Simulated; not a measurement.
ZrSiO4 (I4_1/amd), relaxed and computed with several functionals (plane waves, PAW).

| functional | a (Å) | c (Å) | V (Å³/atom) | gap (eV) | ΔH_f (eV/atom) | B₀ by P(V) fit (GPa) | electron conductivity mass (mₑ) |
|---|---|---|---|---|---|---|---|
| r²SCAN | 6.624 | 5.989 | 10.95 | 5.23 | -3.40 | 220 | 3.2 |
| PBE | (withheld) | (withheld) | (withheld) | (withheld) | (withheld) | (withheld) | (withheld) |
| PBEsol | 6.616 | 5.977 | 10.90 | 4.70 | -3.18 | 214 | 2.9 |

Problem. What belongs in the gaps?

Solution. 
- PBE, a (Å): 6.677
- PBE, c (Å): 6.024
- PBE, V (Å³/atom): 11.19
- PBE, gap (eV): 4.59
- PBE, ΔH_f (eV/atom): -3.10
- PBE, B₀ by P(V) fit (GPa): 196
- PBE, electron conductivity mass (mₑ): 3.1

All cells were relaxed under the symmetry of their starts (and spin orders); stability against distortions was not tested throughout. Rows with no word on spin ran without spin polarisation. Spin–orbit coupling is left out wherever it is not named.

Potentials: the later of the program's two PAW sets.

The program is a plane-wave DFT code.

Formation energies count from the lowest solids of the elements computed at the same level, not from gases.
